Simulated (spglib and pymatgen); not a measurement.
Space group P-3m1 (No. 164); a = 3.3906 Å, b = 3.3906 Å, c = 5.8237 Å, α = 90.00°, β = 90.00°, γ = 120.00°

```json
[
 {"atom": "Mg", "site": "1a", "symmetry": "-3m.", "x": "0.0000", "y": "0.0000", "z": "0.0000"},
 {"atom": "Al", "site": "2d", "symmetry": "3m.", "x": "0.6667", "y": "0.3333", "z": "0.3500"},
 {"atom": "C", "site": "2d", "symmetry": "3m.", "x": "0.3333", "y": "0.6667", "z": "0.2701"}
]
```

Q: How many optical modes are there at Γ, of which symmetry, and which show in IR and Raman spectra?

A: Point group -3m, 5 atoms in the primitive cell, 15 modes. Γ = 2A1g + 2Eg + 3A2u + 3Eu. Acoustic: A2u + Eu. IR active: 2A2u + 2Eu. Raman active: 2A1g + 2Eg. Silent: none. (Labels as in phonopy's character tables, standard setting.)

Q: Can this crystal be polar, piezoelectric or chiral, and how many independent tensor components has it?

A: 
```
Quantity                                                                                              Result
------------------------  ----------------------------------------------------------------------------------
Point group                                                                                              -3m
Centre of inversion                                                                                      yes
Chiral (Sohncke) group                                                                                    no
Spontaneous polarisation                                                                           forbidden
Dielectric tensor                                                      2 independent; non-zero ε11, ε22, ε33
Piezoelectric tensor                                                                                all zero
Elastic tensor            6 independent; non-zero C11, C12, C13, C14, C22, C23, C24, C33, C44, C55, C56, C66
```

(Cartesian frame: a along x, b in the xy plane; Voigt indices.)

The structure is the DFT-relaxed one (GGA, GGA+U or r2SCAN) of Materials Project entry mp-9514. Worked out with spglib and pymatgen to 0.01 Å.
